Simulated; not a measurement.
CaF2:
```
CELL_PARAMETERS angstrom
      5.92867     0.00000     0.00000
      0.00000     3.56359     0.00000
      0.00000     0.00000     6.97369
ATOMIC_POSITIONS crystal
  Ca 0.24916 0.25000 0.88888
  Ca 0.75084 0.75000 0.11112
  Ca 0.25084 0.75000 0.38888
  Ca 0.74916 0.25000 0.61112
  F  0.47888 0.25000 0.16458
  F  0.52112 0.75000 0.83542
  F  0.02112 0.75000 0.66458
  F  0.97888 0.25000 0.33542
  F  0.64269 0.75000 0.42612
  F  0.35731 0.25000 0.57388
  F  0.85731 0.25000 0.92612
  F  0.14269 0.75000 0.07388
```

Relaxed with r²SCAN.

Task: Give the optical modes at the zone centre with their infrared and Raman activity from DFPT, r²SCAN in a plane-wave PAW code.

Result: Transverse frequencies, without the LO–TO term; a row sums one degenerate level.

```
ω (cm⁻¹)  degeneracy  IR ((D/Å)²/amu)  Raman (Å⁴/amu)  activity  symmetry
--------  ----------  ---------------  --------------  --------  --------
89                 1             0.00               0    silent        Au
117                1             3.47               0        IR       B1u
135                1             5.75               0        IR       B3u
136                1             0.00               0    silent       B3g
137                1             0.00            0.45     Raman        Ag
157                1             0.00            0.33     Raman       B1g
205                1            19.29               0        IR       B2u
206                1             0.00               0    silent        Au
208                1             0.00            0.21     Raman       B2g
215                1             0.00            0.51     Raman        Ag
218                1             0.00            0.76     Raman       B1g
221                1             0.00            0.27     Raman        Ag
238                1             0.00            0.27     Raman       B3g
242                1             3.15               0        IR       B1u
247                1             0.00             2.1     Raman        Ag
247                1            16.99               0        IR       B3u
261                1            12.02               0        IR       B1u
268                1             0.00             1.1     Raman       B2g
291                1             3.32               0        IR       B3u
292                1             0.00               0    silent       B2g
308                1             0.00               0    silent        Au
312                1             0.09               0        IR       B3u
322                1             0.00            0.34     Raman       B2g
325                1             7.37               0        IR       B2u
347                1             0.00             1.3     Raman        Ag
353                1             0.00             2.6     Raman       B3g
356                1             2.49               0        IR       B1u
356                1             0.00            0.79     Raman       B2g
357                1             0.00             2.9     Raman        Ag
359                1             0.00            0.11     Raman       B1g
372                1             6.27               0        IR       B1u
399                1             0.00            0.49     Raman       B2g
426                1             0.24               0        IR       B3u
```

Task: How high does the top mode go among those that the LO–TO term moves?

Result: 475 cm⁻¹ for q along x, 481 cm⁻¹ for q along y, 511 cm⁻¹ for q along z.

Space group Pnma. The workflow started from a Materials Project entry (that database holds measured and hypothetical structures alike); the Crystallography Open Database copy checked does not list it. It is not the phase usual at ambient conditions (space group No. 225). The r²SCAN relaxation kept the symmetry of its start; whether a distortion lowers the energy is not shown.

Potentials: the earlier of the program's two PAW sets. The files were generated under PBE; for other functionals the program regenerates the frozen cores, and for LDA and PBEsol the local potential too.
